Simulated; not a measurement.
BaTiO₃:
```cif
data_BaO3Ti
_chemical_formula_sum 'Ba1 Ti1 O3'
_space_group_name_H-M_alt 'P 1'
_space_group_IT_number 1
_cell_length_a 4.05307
_cell_length_b 4.05307
_cell_length_c 3.96365
_cell_angle_alpha 90.000
_cell_angle_beta 90.000
_cell_angle_gamma 90.316
loop_
_space_group_symop_operation_xyz
  'x, y, z'
loop_
_atom_site_label
_atom_site_type_symbol
_atom_site_fract_x
_atom_site_fract_y
_atom_site_fract_z
_atom_site_occupancy
Ba1 Ba 0.99500 0.00500 0.00000 1
Ti1 Ti 0.47948 0.52052 0.50000 1
O1 O 0.50933 0.97675 0.50000 1
O2 O 0.02325 0.49067 0.50000 1
O3 O 0.51304 0.48696 0.00000 1
```

This is the r²SCAN-relaxed structure.

All from DFT-r²SCAN with PAW potentials, unless another level is named. Predict the Bader charges.

Ba +1.58, Ti +2.29, O -1.31 to -1.28 e.

Space group Amm2. This is a known low-temperature phase of the composition, computed here at zero pressure and temperature. The r²SCAN relaxation kept the symmetry of its start; its stability against distortions is not shown here. No spin polarisation was allowed. Spin–orbit coupling is left out wherever it is not named.

Potentials: the later of the program's two PAW sets.
